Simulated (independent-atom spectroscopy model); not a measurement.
# X-ray reflectivity of Pd / MgO

Simulated: specular X-ray reflectivity by Parratt recursion with Névot-Croce roughness and Henke factors; no beam divergence or background; θ is the grazing angle of incidence, not 2θ. Photon energy 17479.3 eV; layers from the top.

```tsv
layer	density (g/cm³)	thickness (nm)	roughness of its top (nm)
Pd	10.36	2.19	0.73
MgO	3.58	substrate	0.67
```

```
θ (°)  log₁₀ R
  0.1    -0.01
 0.15    -0.64
  0.2    -1.10
 0.25    -1.42
  0.3    -1.71
 0.35    -1.98
  0.4    -2.24
 0.45    -2.52
  0.5    -2.80
 0.55    -3.10
  0.6    -3.42
 0.65    -3.77
  0.7    -4.15
 0.75    -4.57
  0.8    -5.06
 0.85    -5.65
  0.9    -6.45
 0.95    -7.61
    1    -7.12
 1.05    -6.85
  1.1    -6.83
 1.15    -6.92
  1.2    -7.08
 1.25    -7.29
  1.3    -7.54
 1.35    -7.83
  1.4    -8.16
 1.45    -8.51
  1.5    -8.90
```

The reflectivity stays below one half from 0.15° on. Away from its ends the grid shows 1 minimum deeper than 0.02 in log₁₀ R, and log₁₀ R is -8.9 at 1.5°.
